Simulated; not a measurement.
According to LDA in a plane-wave PAW code, ZrO2 in the orthorhombic phase (Pnma; Zr on 4c, O on 4c, O on 4c) relaxes to a = 7.580 Å, b = 3.399 Å, c = 5.349 Å. O on 4c has 3 nearest neighbours from 2.05 Å (trigonal pyramidal). Against the elements it lies at -348 kJ/mol of atoms, with no fitted shifts.

The Kohn–Sham gap is 4.17 eV (indirect). Electrons at the band edge weigh 1.0, 1.4, 3.6 mₑ (principal values).

An equation-of-state fit gives a bulk modulus of 173 GPa.

The workflow started from a Materials Project entry (that database holds measured and hypothetical structures alike); the Crystallography Open Database copy checked does not list it. It is not the phase usual at ambient conditions (space group No. 14). The LDA relaxation kept the symmetry of its start; its stability against distortions is not shown here. The run is not spin-polarised. The references are the lowest solids computed at this level, not always the standard phases (solids in place of the gases). Spin–orbit coupling is left out wherever it is not named.

Potentials: the later of the program's two PAW sets.
